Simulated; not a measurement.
ZnGeP₂:
```
ZnGeP2
1.0
   -2.72353     2.72353     5.36499
    2.72353    -2.72353     5.36499
    2.72353     2.72353    -5.36499
Zn Ge P
2 2 4
Direct
  0.75000   0.25000   0.50000
  0.00000   0.00000   0.00000
  0.25000   0.75000   0.50000
  0.50000   0.50000   0.00000
  0.12926   0.62500   0.00426
  0.37500   0.37926   0.50426
  0.62074   0.12500   0.99574
  0.87500   0.87074   0.49574
```

Relaxed with r²SCAN. Special points in fractions of this cell's reciprocal vectors: Γ (0.000, 0.000, 0.000); X (0.000, 0.000, 0.500); P (0.250, 0.250, 0.250); N (0.000, 0.500, 0.000); M (0.500, 0.500, -0.500); S (0.314, 0.686, -0.314); S0 (-0.314, 0.314, 0.314); R (-0.129, 0.129, 0.500); G (0.500, 0.500, -0.129).

List the band energies nearest the valence-band maximum at these points for DFT-r²SCAN with PAW potentials.

In eV from the valence-band maximum; about four levels below and three above (degenerate sets whole), none deeper than 8.9 eV; points with the same levels are listed once.

```
k                         below                above
-  ----------------------------  -------------------
Γ  -2.69 -2.69 -0.08 -0.08 0.00       1.63 1.85 1.89
X       -1.25 -1.25 -0.78 -0.78  1.55 1.55 3.36 3.36
P       -1.23 -1.23 -1.15 -1.15  2.16 2.16 3.22 3.22
N       -2.55 -1.94 -1.70 -1.00       2.68 2.80 3.08
M       -2.01 -2.01 -1.42 -1.42  1.49 1.49 1.72 1.72
S       -2.45 -2.18 -1.21 -0.88       1.66 2.79 2.88
R       -1.35 -1.35 -1.12 -1.12  1.92 1.92 3.79 3.79
```

Space group I-42d (chalcopyrite). Symmetry was held in the r²SCAN relaxation. Spin–orbit coupling is left out wherever it is not named.

Potentials: the earlier of the program's two PAW sets.
